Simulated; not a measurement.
HfSO:
```yaml
crystal:
  lattice:
    - [5.64594, 0.00000, 0.00000]
    - [0.00000, 5.64594, 0.00000]
    - [0.00000, 0.00000, 5.64594]
  atoms:
    - { symbol: Hf, position: [0.68007, 0.81993, 0.18007] }
    - { symbol: Hf, position: [0.81993, 0.18007, 0.68007] }
    - { symbol: Hf, position: [0.18007, 0.68007, 0.81993] }
    - { symbol: Hf, position: [0.31993, 0.31993, 0.31993] }
    - { symbol: S, position: [0.91755, 0.41755, 0.08245] }
    - { symbol: S, position: [0.58245, 0.58245, 0.58245] }
    - { symbol: S, position: [0.41755, 0.08245, 0.91755] }
    - { symbol: S, position: [0.08245, 0.91755, 0.41755] }
    - { symbol: O, position: [0.40575, 0.59425, 0.09425] }
    - { symbol: O, position: [0.09425, 0.40575, 0.59425] }
    - { symbol: O, position: [0.90575, 0.90575, 0.90575] }
    - { symbol: O, position: [0.59425, 0.09425, 0.40575] }
```

This is the PBEsol-relaxed structure.

### Question
All from plane-wave PAW PBEsol, unless another level is named. Give the electron effective mass.

### Answer
0.82, 0.89, 0.89 mₑ (principal values).

### Question
What about the HSE06 gap on the PBEsol cell?

### Answer
3.99 eV.

### Question
Give the band gap.

### Answer
2.75 eV (indirect).

Space group P2_13. The workflow started from a Materials Project entry (that database holds measured and hypothetical structures alike); the Crystallography Open Database copy checked does not list it. Its standing as an ambient phase is unchecked. The PBEsol relaxation kept the symmetry of its start; its stability against distortions is not shown here. No spin polarisation was allowed. Scalar-relativistic: spin–orbit coupling is off unless named, which matters more the heavier the elements.

Potentials: the earlier of the program's two PAW sets. The files were generated under PBE; for other functionals the program regenerates the frozen cores, and for LDA and PBEsol the local potential too.
